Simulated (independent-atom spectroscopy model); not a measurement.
Simulated ion backscattering from a thin film (Rutherford cross sections with L'Ecuyer screening, mean atomic weights, no energy loss or resonances); ideal resolution, and atoms about as light as the ion give no peak. Conditions: 1 MeV ⁴He ions, scattering angle 170°.

Problem. Which composition gives this spectrum?

```tsv
energy (keV)	relative intensity
362	6.9
672	3.2
840	64.1
891	100.0
```

In this model the signal per atom, relative to the largest, is 0.0184 for the peak at 362, 0.127 for the peak at 672, 0.513 for the peak at 840, 1.00 for the peak at 891.

A. Ba₂Ca₃Zr₃O₁₃
B. Ba₃Ca₂Zr₅O₁₅
C. Ba₄CaZr₅O₁₅
D. Ba₂CaZr₄O₁₃

Solution. C. Assignments: 362 O, 672 Ca, 840 Zr, 891 Ba. Intensity over signal per atom gives O 6.9/0.0184 ≈ 380, Ca 3.2/0.127 ≈ 25, Zr 64.1/0.513 ≈ 120, Ba 100.0/1.00 ≈ 100, in the ratio 15 : 1 : 5 : 4.
